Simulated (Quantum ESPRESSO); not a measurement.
## Band energies of ZnSe

```
CELL_PARAMETERS angstrom
      3.97598     0.00000     0.00000
     -1.98799     3.44330     0.00000
      0.00000     0.00000     6.53058
ATOMIC_POSITIONS crystal
  Zn 0.33333 0.66667 0.00050
  Zn 0.66667 0.33333 0.50050
  Se 0.33333 0.66667 0.37450
  Se 0.66667 0.33333 0.87450
```

norm-conserving PBE (stringent potentials; Quantum ESPRESSO, 104 Ry, without SOC); path ΓMKΓALHA,LM,KH; energies in eV from the valence-band maximum.

| k (1/Å) | point | band 40 | band 41 | band 42 | band 43 | band 44 | band 45 | band 46 | band 47 |
|---|---|---|---|---|---|---|---|---|---|
| 0.00 | Γ | -0.92 | -0.92 | -0.09 | 0.00 | 0.00 | 1.41 | 2.38 | 5.70 |
| 0.23 |  | -1.78 | -1.17 | -1.08 | -0.24 | -0.14 | 2.37 | 3.16 | 5.30 |
| 0.57 |  | -3.55 | -3.07 | -1.91 | -1.01 | -0.65 | 3.33 | 3.52 | 5.31 |
| 0.80 |  | -4.18 | -3.39 | -2.21 | -1.64 | -0.88 | 3.12 | 3.61 | 4.86 |
| 0.91 | M | -4.32 | -3.33 | -2.25 | -1.76 | -0.91 | 3.09 | 3.61 | 4.80 |
| 1.18 |  | -4.31 | -3.36 | -2.74 | -1.90 | -1.61 | 4.25 | 4.38 | 4.63 |
| 1.44 | K | -4.52 | -3.83 | -2.39 | -2.39 | -2.17 | 3.84 | 5.54 | 5.54 |
| 1.76 |  | -3.87 | -3.19 | -2.99 | -1.58 | -1.46 | 4.47 | 4.59 | 5.17 |
| 1.97 |  | -3.12 | -2.97 | -2.09 | -0.91 | -0.83 | 3.80 | 4.47 | 5.16 |
| 2.28 |  | -1.65 | -1.22 | -0.90 | -0.21 | -0.14 | 2.28 | 3.09 | 5.31 |
| 2.49 | Γ | -0.92 | -0.92 | -0.09 | 0.00 | 0.00 | 1.41 | 2.38 | 5.70 |
| 2.85 |  | -2.29 | -0.66 | -0.66 | -0.31 | -0.31 | 2.70 | 2.86 | 5.87 |
| 2.97 | A | -3.13 | -0.49 | -0.49 | -0.49 | -0.49 | 2.86 | 2.86 | 6.21 |
| 3.08 |  | -3.14 | -0.66 | -0.66 | -0.53 | -0.53 | 3.05 | 3.05 | 5.89 |
| 3.38 |  | -3.52 | -1.71 | -1.71 | -1.03 | -1.03 | 3.77 | 3.77 | 5.32 |
| 3.58 |  | -4.29 | -1.82 | -1.82 | -1.40 | -1.40 | 3.30 | 3.30 | 5.09 |
| 3.89 | L | -5.05 | -1.70 | -1.70 | -1.65 | -1.65 | 2.92 | 2.92 | 4.68 |
| 4.10 |  | -5.00 | -2.30 | -2.30 | -1.49 | -1.49 | 3.38 | 3.38 | 5.13 |
| 4.41 | H | -4.93 | -3.10 | -3.10 | -1.38 | -1.38 | 3.80 | 3.80 | 5.99 |
| 4.59 |  | -4.84 | -2.85 | -2.85 | -1.44 | -1.44 | 3.80 | 3.80 | 6.02 |
| 4.85 |  | -4.19 | -2.00 | -2.00 | -1.63 | -1.63 | 4.03 | 4.03 | 5.55 |
| 5.03 |  | -3.60 | -1.70 | -1.70 | -1.28 | -1.28 | 4.21 | 4.21 | 5.12 |
| 5.29 |  | -3.17 | -0.92 | -0.92 | -0.62 | -0.62 | 3.35 | 3.35 | 5.59 |
| 5.47 | A | -3.13 | -0.49 | -0.49 | -0.49 | -0.49 | 2.86 | 2.86 | 6.21 |
| 5.47 | L | -5.05 | -1.70 | -1.70 | -1.65 | -1.65 | 2.92 | 2.92 | 4.68 |
| 5.66 |  | -4.72 | -2.51 | -2.02 | -1.42 | -1.24 | 2.75 | 3.23 | 5.15 |
| 5.85 |  | -4.38 | -3.22 | -2.23 | -1.69 | -0.95 | 3.11 | 3.39 | 5.00 |
| 5.95 | M | -4.32 | -3.33 | -2.25 | -1.76 | -0.91 | 3.09 | 3.61 | 4.80 |
| 5.95 | K | -4.52 | -3.83 | -2.39 | -2.39 | -2.17 | 3.84 | 5.54 | 5.54 |
| 6.07 |  | -4.60 | -3.78 | -2.25 | -2.24 | -2.24 | 4.01 | 5.26 | 5.26 |
| 6.43 | H | -4.93 | -3.10 | -3.10 | -1.38 | -1.38 | 3.80 | 3.80 | 5.99 |

The PBE gap is direct, 1.41 eV at Γ.

Spin-orbit splittings are left out.

Geometry relaxed with PBEsol.

This is not the ordinary phase of the substance.
